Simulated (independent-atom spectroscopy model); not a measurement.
# X-ray reflectivity of GaP / Cu / ZnO / La₂O₃ / GaAs

Simulated: specular X-ray reflectivity by Parratt recursion with Névot-Croce roughness and Henke factors; no beam divergence or background; θ is the grazing angle of incidence, not 2θ. Photon energy 8047.8 eV; layers from the top.

```
layer  density (g/cm³)  thickness (nm)  roughness of its top (nm)
  GaP             3.91            4.71                       0.83
   Cu             8.06            11.8                       0.62
  ZnO              5.1            3.52                       0.84
La₂O₃             5.62            4.43                        0.2
 GaAs             5.32       substrate                       0.88
```

(θ (°), log₁₀ R): (0.090, -0.01), (0.130, -0.01), (0.170, -0.01), (0.210, -0.02), (0.250, -0.03), (0.290, -0.04), (0.330, -0.08), (0.370, -0.23), (0.410, -0.70), (0.450, -1.58), (0.490, -2.76), (0.530, -3.74), (0.570, -3.77), (0.610, -3.53), (0.650, -2.72), (0.690, -2.38), (0.730, -2.33), (0.770, -2.51), (0.810, -2.93), (0.850, -3.44), (0.890, -3.23), (0.930, -2.98), (0.970, -2.93), (1.010, -3.02), (1.050, -3.23), (1.090, -3.60), (1.130, -4.14), (1.170, -4.33), (1.210, -4.09), (1.250, -4.02), (1.290, -4.16), (1.330, -4.46), (1.370, -4.92), (1.410, -5.49), (1.450, -5.92), (1.490, -5.57), (1.530, -5.22), (1.570, -5.09), (1.610, -5.16), (1.650, -5.37)

The reflectivity stays below one half from 0.41° on. Away from its ends the grid shows 4 minima deeper than 0.02 in log₁₀ R, and log₁₀ R is -5.4 at 1.65°.
